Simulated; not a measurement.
ZnHgS$_{2}$:
```
CELL_PARAMETERS angstrom
      1.97532     1.14045     6.54417
     -1.97532     1.14045     6.54417
      0.00000    -2.28090     6.54417
ATOMIC_POSITIONS crystal
  Zn 0.50089 0.50089 0.50089
  Hg 0.99659 0.99659 0.99659
  S  0.86903 0.86903 0.86903
  S  0.38351 0.38351 0.38351
```

Relaxed with PBEsol. Special points in fractions of this cell's reciprocal vectors: Γ (0.000, 0.000, 0.000); T (0.500, 0.500, 0.500); H2 (0.813, 0.187, 0.500); H0 (0.500, -0.187, 0.187); L (0.500, 0.000, 0.000); S0 (0.343, -0.343, 0.000); S2 (0.657, 0.000, 0.343); F (0.500, 0.000, 0.500).

Q: List the band energies nearest the valence-band maximum at these points for DFT-PBEsol with spin–orbit coupling with PAW potentials.

A: In eV from the valence-band maximum; about four levels below and three above (degenerate sets whole), none deeper than 8.9 eV; points with the same levels are listed once.

| k | below | above |
|---|---|---|
| Γ | -0.01 -0.01 0.00 0.00 | 0.35 0.35 2.39 2.39 |
| T | -0.27 -0.27 -0.25 -0.25 | 2.10 2.10 2.19 2.19 |
| H2 | -1.98 -1.95 -1.88 -1.69 | 3.05 3.11 4.06 |
| L | -2.26 -2.26 -1.37 -1.37 | 3.25 3.25 3.50 3.50 |
| S0 | -2.13 -1.97 -1.84 -1.71 | 3.10 3.15 4.31 4.31 |
| F | -1.25 -1.25 -0.88 -0.88 | 1.84 1.84 3.05 3.05 |

Space group R3m. The workflow started from a Materials Project entry (that database holds measured and hypothetical structures alike); the Crystallography Open Database copy checked does not list it. Its standing as an ambient phase is unchecked. The cell was relaxed with PBEsol under the symmetry of its start; of distortions, only those at the zone centre were tested.

Potentials: the later of the program's two PAW sets.
